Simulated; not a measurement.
# Polymorphs of TbCd2S

Level of theory: DFT PBE, scalar-relativistic, plane waves, PAW, and for the lanthanide a 4f-in-core norm-conserving potential. All cells share a 690 eV cutoff and Γ-centred k meshes spaced at most about 0.3 Å⁻¹ (about 0.25 or finer for metals, 2π included). No spin polarisation.

The zero of energy is the elements' standard structures at the same level; no fitted shifts are applied.

All energies are static (0 K, no zero-point motion). The comparison covers the computed candidates alone. In P4mm, P6/mmm, P4/mmm at 22.9 Å³/atom, P4/mmm at 38.7 Å³/atom an odd number of valence electrons (the lanthanide is held trivalent, its 4f shell in the core) allows no gap without spin; another valence of the lanthanide, a larger cell or a magnetic state could open one. The reference form of S is held partly by dispersion forces, which this level lacks.

Invented guesses were relaxed alike, and ends that match in structure were merged. ΔE counts from the first row. Coordination counts Cd or Tb atoms around S (for each partner element, those within 1.25 times its shortest distance or 1.15 times the sum of covalent radii, where it is the nearest in units of that sum or under 1.3; a plus sign parts groups by distance over the sum of covalent radii). The ends were matched against large subsets of the Crystallography Open Database and the Materials Project, so a missing match doesn't prove that a structure is unreported.

```tsv
#	reached from	type and space group	atoms	Å³/atom	coordination	ΔE (meV/atom)	gap on mesh (eV)	in databases
1	In2SnPb type (P4mm)	P4mm (No. 99)	4	25.3	S 4	0	0.00	no match
2	NaLi2N type (Cmmm), changed on relaxing	P6/mmm (No. 191)	4	33.8	S 2	274	0.00	no match
3	Tm2InAg type (P4/mmm)	P4/mmm (No. 123)	4	22.9	S 10	390	0.00	no match
4	TaO2F type (P4/mmm)	P4/mmm (No. 123)	4	38.7	S 2+4	829	0.00	no match
```

The lowest: Space group P4mm (No. 99), tetragonal, a = 3.622 Å, c = 7.716 Å. Tb has 4 S at 2.70 Å, 5 Cd at 3.52–3.53 Å and 4 Tb at 3.62 Å; around Cd on its first site lie 4 Cd at 3.12 Å, 1 Tb at 3.53 Å, 4 Cd at 3.62 Å and 4 S at 3.70 Å; Cd on its second site has 4 Cd at 3.12 Å, 1 S at 3.27 Å, 4 Tb at 3.52 Å and 4 Cd at 3.62 Å; S is surrounded by 4 Tb at 2.70 Å, 1 Cd at 3.27 Å, 4 S at 3.62 Å and 4 Cd at 3.70 Å. Its energy over the elements is −0.72 eV/atom. Whether it is stable depends on the other phases of the system, which aren't compared here. An observed structure of this formula, if there is one, may be missing.

```
CELL_PARAMETERS angstrom
3.62223 0.00000 0.00000
0.00000 3.62223 0.00000
0.00000 0.00000 7.71569
ATOMIC_POSITIONS crystal
Tb 0.00000 0.00000 0.06085
Cd 0.00000 0.00000 0.51810
Cd 0.50000 0.50000 0.74858
S 0.50000 0.50000 0.17248
```

The second: Space group P6/mmm (No. 191), hexagonal, a = 5.505 Å, c = 5.154 Å. Around Tb lie 2 S at 2.58 Å and 6 Cd at 3.18 Å; Cd is surrounded by 3 Tb at 3.18 Å and 3 Cd at 3.18 Å; S has 2 Tb at 2.58 Å. Counting Cd or Tb atoms around S, the first has S 4 and the second has S 2. Cells relaxed within their symmetry can be saddle points.

```xyz
4
Lattice="5.5049 0.0000 0.0000 -2.7524 4.7674 0.0000 0.0000 0.0000 5.1536" Properties=species:S:1:pos:R:3 pbc="T T T"
Tb    0.0000    0.0000    2.5768
Cd    2.7524    1.5891    2.5768
Cd    0.0000    3.1783    2.5768
S     0.0000    0.0000    0.0000
```

Some structure types and database cells were kept out of the candidates from the start, so a known form may be missing.

The lanthanide is trivalent by construction, without f bands, f moments or other valences. The reference runs of the other elements, and any phases without the lanthanide, used 420 eV, which shifts energies against them by under 10 meV/atom. The lanthanide's reference is the lowest of its hcp, dhcp and fcc cells.
